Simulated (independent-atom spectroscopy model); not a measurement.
# Neutron scattering length density of LaAgSb₂

Material: LaAgSb₂, density 7.945 g/cm³ (from a cell in the Crystallography Open Database). Computed from tabulated neutron scattering lengths and cross sections; absorption goes as the wavelength, and magnetic scattering is left out.

Input settings:

```yaml
task: "neutron"
elements: ["La", "Ag", "Sb"]
counts: [1, 1, 2]
density: 7.945   # g/cm^3
wavelength: 1.0   # A
hydrogen: "none present"
```

Wavelength 1 Å.

| Quantity | Value |
| --- | --- |
| Scattering length density | 2.47 × 10⁻⁶ Å⁻² |
| Critical q | 0.0111 Å⁻¹ |
| Absorption coefficient | 0.446 cm⁻¹ |
| Incoherent coefficient | 0.0167 cm⁻¹ |
| N × coherent cross section (no crystal structure) | 0.202 cm⁻¹ |
| 1/e length, absorption and incoherent | 21.6 mm |
| X-ray scattering length density at Cu Kα (rₑNΣf₁, Henke) | 56.3 × 10⁻⁶ Å⁻² |
